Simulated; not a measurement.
A starting guess for PbS:

```yaml
crystal:
  lattice:
    - [0.00000, 2.96575, 2.96575]
    - [2.96575, 0.00000, 2.96575]
    - [2.96575, 2.96575, 0.00000]
  atoms:
    - { symbol: Pb, position: [0.00000, 0.00000, 0.00000] }
    - { symbol: S, position: [0.50000, 0.50000, 0.50000] }
```

Q: What pressure does DFT-PBE with PAW potentials find here?

A: 2.2 GPa.

Q: Cell and atoms are relaxed under the start's symmetry. What changes?

A: The volume grows by 3.9 % and the energy changes by -7 meV/atom; space group Fm-3m. Structure at the end of this first relaxation, on a coarse k-mesh:
```yaml
crystal:
  lattice:
    - [0.00000, 3.00384, 3.00384]
    - [3.00384, 0.00000, 3.00384]
    - [3.00384, 3.00384, 0.00000]
  atoms:
    - { symbol: Pb, position: [0.00000, 0.00000, 0.00000] }
    - { symbol: S, position: [0.50000, 0.50000, 0.50000] }
```

The PBE relaxation kept the symmetry of its start. Spin–orbit coupling is left out wherever it is not named.

Potentials: the earlier of the program's two PAW sets.
